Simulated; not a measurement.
Mg₂Sn (antifluorite type, space group Fm-3m)

```yaml
crystal:
  lattice:
    - [0.00000, 3.37302, 3.37302]
    - [3.37302, 0.00000, 3.37302]
    - [3.37302, 3.37302, 0.00000]
  atoms:
    - { symbol: Sn, position: [0.00000, 0.00000, 0.00000] }
    - { symbol: Mg, position: [0.25000, 0.25000, 0.25000] }
    - { symbol: Mg, position: [0.75000, 0.75000, 0.75000] }
```

Scan: atom 1 (Sn, nearest neighbour Mg at 2.921 Å; its periodic images, 4.8 Å or more away, move with it) is displaced along Cartesian z, direction (0.000, 0.000, 1.000) in Cartesian axes, by s. The other atoms stay.

These are PBEsol (plane waves to 420 eV, PAW, scalar-relativistic) values and carry that method's errors. k mesh 10×10×10 (Γ-centred), Fermi-Dirac smearing 0.05 eV. E stands for the smeared free energy. With partly filled bands, energies and forces of such displacements shift with the k mesh and the smearing. At this level the bands of Mg2Sn touch or barely overlap; measurements give the solid a gap. Mg2Sn was relaxed with its symmetry unable to fall. ΔE is measured from the undisplaced structure. The last digit holds for this mesh only.

| s (Å) | ΔE (meV/cell) |
|---|---|
| -0.290 | 191.0 |
| -0.232 | withheld |
| -0.174 | 69.4 |
| -0.116 | 30.9 |
| -0.058 | 7.7 |
| 0.000 | 0.0 |
| 0.058 | 7.7 |
| 0.116 | 30.9 |
| 0.174 | 69.4 |
| 0.232 | withheld |
| 0.290 | 191.0 |

Question: Fit an even polynomial form (powers 2, 4) to the given rows and predict ΔE at s = -0.232.

Answer: Least squares on the 9 given rows: ΔE = (2303)·s² + (-380.1)·s⁴, in meV/cell with s in Å; root-mean-square residual 0.03 meV/cell. At -0.232 the fit gives 122.9 meV/cell; the calculation gives 122.9 meV/cell, the same to the digits shown. The quadratic term alone would give 124.0 meV/cell.

(For displaced atoms, the force is minus the slope of the energy, and its curvature is a force constant, which sets phonon frequencies.)
